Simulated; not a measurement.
K$_{2}$PtC$_{2}$:
```cif
data_C2K2Pt
_chemical_formula_sum 'K2 Pt1 C2'
_space_group_name_H-M_alt 'P-3m1'
_space_group_IT_number 164
_space_group_name_Hall '-P 3 2"'
_cell_length_a 5.09782
_cell_length_b 5.09782
_cell_length_c 5.19088
_cell_angle_alpha 90.000
_cell_angle_beta 90.000
_cell_angle_gamma 120.000
loop_
_atom_site_label
_atom_site_type_symbol
_atom_site_symmetry_multiplicity
_atom_site_Wyckoff_symbol
_atom_site_fract_x
_atom_site_fract_y
_atom_site_fract_z
_atom_site_occupancy
K1 K 2 d 0.66667 0.33333 0.22545 1
Pt1 Pt 1 b 0.00000 0.00000 0.50000 1
C1 C 2 c 0.00000 0.00000 0.12266 1
```

Relaxed with DFT-PBEsol with PAW potentials. Indices refer to the conventional cell of P-3m1, a = b = 5.0978 Å, c = 5.1909 Å, α = β = 90.00°, γ = 120.00°.

Q: Simulate the powder diffraction pattern (Cu Kα, λ = 1.54184 Å; lines above 1 %) up to 2θ = 90°.

A: Simulated powder pattern, Cu Kα, λ = 1.54184 Å (kinematic, ideal powder, no thermal factors, no anomalous dispersion; the 30 strongest lines at most, above 1 %, up to 2θ = 90°):

| 2θ (°) | d (Å) | I/Imax (%) | hkl |
|---|---|---|---|
| 17.08 | 5.191 | 31 | (0001) |
| 20.11 | 4.415 | 77 | (1 0 -1 0) |
| 26.50 | 3.363 | 100 | (0 1 -1 1)+(1 0 -1 1) |
| 34.56 | 2.595 | 3.0 | (0002) |
| 35.21 | 2.549 | 55 | (1 1 -2 0) |
| 39.38 | 2.288 | 26 | (1 1 -2 1) |
| 40.31 | 2.237 | 47 | (1 0 -1 2)+(0 1 -1 2) |
| 40.88 | 2.207 | 13 | (2 0 -2 0) |
| 44.61 | 2.031 | 26 | (2 0 -2 1)+(0 2 -2 1) |
| 50.16 | 1.819 | 7.1 | (1 1 -2 2) |
| 52.92 | 1.730 | 3.8 | (0003) |
| 54.58 | 1.682 | 19 | (0 2 -2 2)+(2 0 -2 2) |
| 55.03 | 1.669 | 11 | (2 1 -3 0) |
| 57.18 | 1.611 | 12 | (1 0 -1 3)+(0 1 -1 3) |
| 58.06 | 1.589 | 24 | (1 2 -3 1)+(2 1 -3 1) |
| 63.18 | 1.472 | 9.3 | (3 0 -3 0) |
| 65.16 | 1.432 | 12 | (1 1 -2 3) |
| 65.98 | 1.416 | 6.2 | (3 0 -3 1)+(0 3 -3 1) |
| 66.63 | 1.404 | 21 | (2 1 -3 2)+(1 2 -3 2) |
| 68.96 | 1.362 | 7.1 | (0 2 -2 3)+(2 0 -2 3) |
| 74.06 | 1.280 | 2.5 | (3 0 -3 2)+(0 3 -3 2) |
| 74.44 | 1.274 | 5.7 | (2 2 -4 0) |
| 76.51 | 1.245 | 3.4 | (0 1 -1 4)+(1 0 -1 4) |
| 77.05 | 1.238 | 4.1 | (2 2 -4 1) |
| 78.04 | 1.224 | 4.0 | (3 1 -4 0) |
| 79.86 | 1.201 | 9.6 | (2 1 -3 3)+(1 2 -3 3) |
| 80.61 | 1.192 | 9.5 | (3 1 -4 1)+(1 3 -4 1) |
| 83.61 | 1.156 | 6.2 | (1 1 -2 4) |
| 86.90 | 1.121 | 5.7 | (3 0 -3 3)+(0 3 -3 3) |
| 88.24 | 1.107 | 10 | (1 3 -4 2)+(3 1 -4 2) |

The workflow started from a Materials Project entry (that database holds measured and hypothetical structures alike); the Crystallography Open Database copy checked does not list it. Its standing as an ambient phase is unchecked. The cell was relaxed with PBEsol under the symmetry of its start; its stability against distortions is not shown here. No spin polarisation was allowed. Spin–orbit coupling is left out wherever it is not named.

Potentials: the later of the program's two PAW sets.
